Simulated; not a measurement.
LaN:
```
CELL_PARAMETERS angstrom
      0.00000     2.80235     2.80235
      2.80235     0.00000     2.80235
      2.80235     2.80235     0.00000
ATOMIC_POSITIONS crystal
  N  0.25000 0.25000 0.25000
  La 0.00000 0.00000 0.00000
```

Relaxed with r²SCAN.

Task: Give charges and volumes of the independent atoms from Bader basins, DFT-r²SCAN with PAW potentials.

Result: 

```json
[
 {"atom": "N1", "Bader charge (e)": "-1.77", "Bader volume (Å³)": "20.2"},
 {"atom": "La2", "Bader charge (e)": "+1.77", "Bader volume (Å³)": "23.8"}
]
```

Space group F-43m (zinc blende). The start of the workflow was typed in or built on a structure type; neither database checked (COD, Materials Project) lists it. COD files the formula under space group No. 225, so this cell is another polymorph or a model. Its standing as an ambient phase is unchecked. Symmetry was held in the r²SCAN relaxation; its stability against distortions is not shown here. Scalar-relativistic: spin–orbit coupling is off unless named, which matters more the heavier the elements.

Potentials: the later of the program's two PAW sets.
